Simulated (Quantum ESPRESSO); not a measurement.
## SiO2 (changed cell): field gradients at the nuclei

```
CELL_PARAMETERS angstrom
      5.06109     0.00000     0.00000
     -2.53055     4.38303     0.00000
      0.00000     0.00000     5.54050
ATOMIC_POSITIONS crystal
  Si 0.00000 0.50000 0.66667
  Si 0.50000 0.00000 0.00000
  Si 0.50000 0.50000 0.33333
  O  0.78681 0.57361 0.50000
  O  0.21319 0.78681 0.83333
  O  0.42639 0.21319 0.16667
  O  0.21319 0.42639 0.50000
  O  0.78681 0.21319 0.83333
  O  0.57361 0.78681 0.16667
```
The cell was made here from a computed Materials Project entry: O4 and its equivalents moved by 0.04 Å along (0.00, -1.00, 0.00), space group kept. The parent is SiO2 in P6₂22; whether this form has been observed was not checked. Stability against distortions was not tested.

Computed: field gradients by PBE PAW (JTH datasets; density from pw.x of a modified build of Quantum ESPRESSO, gradients reconstructed from it by a script), 22.5 Ha, k-mesh 5×5×4 through Γ.

| site | site symmetry | Vzz (10²¹ V/m²) | η_Q | ∣C_Q∣ (MHz) |
|---|---|---|---|---|
| Si (atoms 1, 2, 3) | 222 | 1.33 | 0.59 | – |
| O (atoms 4, 5, 6, 7, 8, 9) | 2 | 9.43 | 0.06 | 5.84 (¹⁷O) |

Quadrupole moments taken as inputs (sizes, barn, from the tables of PySCF and pymatgen): ¹⁷O 0.0256.

Principal values are ordered |Vxx| ≤ |Vyy| ≤ |Vzz|, η = (Vxx − Vyy)/Vzz, and C_Q = eQVzz/h is given by its size. Cores are frozen. Against all-electron runs on small test molecules, this scheme's |Vzz| missed by −6 % on Si, −2 to +6 % on O.
